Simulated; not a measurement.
A starting guess for TiNi₃:

```
CELL_PARAMETERS angstrom
      5.15505     0.00000     0.00000
     -2.57752     4.46440     0.00000
      0.00000     0.00000     4.13475
ATOMIC_POSITIONS crystal
  Ni 0.83920 0.67840 0.25000
  Ni 0.16080 0.83920 0.75000
  Ni 0.32160 0.16080 0.25000
  Ni 0.16080 0.32160 0.75000
  Ni 0.83920 0.16080 0.25000
  Ni 0.67840 0.83920 0.75000
  Ti 0.33333 0.66667 0.25000
  Ti 0.66667 0.33333 0.75000
```

Spin-polarised; directions of the starting spins, atom by atom: ↑ ↑ ↑ ↑ ↑ ↑ 0 0.

Q: What pressure and largest force component does DFT-PBEsol with PAW potentials find here?

A: -10.1 GPa and 0.09 eV/Å.

Q: Cell and atoms are relaxed under the start's symmetry. What changes?

A: The volume shrinks by 5.2 % and the energy changes by -23 meV/atom; space group P6_3/mmc. Structure at the end of this first relaxation, on an 8×8×8 k-mesh:
```
CELL_PARAMETERS angstrom
      5.03518     0.00000     0.00000
     -2.51759     4.36059     0.00000
      0.00000     0.00000     4.10731
ATOMIC_POSITIONS crystal
  Ni 0.83802 0.67605 0.25000
  Ni 0.16198 0.83802 0.75000
  Ni 0.32395 0.16198 0.25000
  Ni 0.16198 0.32395 0.75000
  Ni 0.83802 0.16198 0.25000
  Ni 0.67605 0.83802 0.75000
  Ti 0.33333 0.66667 0.25000
  Ti 0.66667 0.33333 0.75000
```

The start of the workflow was typed in or built on a structure type; it is the Ni₃Sn type (D0₁₉), with two close-packed layers per cell. This is a hypothetical stacking for TiNi₃, whose known phase (D0₂₄) has four layers per cell in the same space group. The cell was relaxed with PBEsol under the symmetry of its start; whether a distortion lowers the energy is not shown. The workflow began spin-polarised and lost its moments.

Potentials: the earlier of the program's two PAW sets. The files were generated under PBE; for other functionals the program regenerates the frozen cores, and for LDA and PBEsol the local potential too.
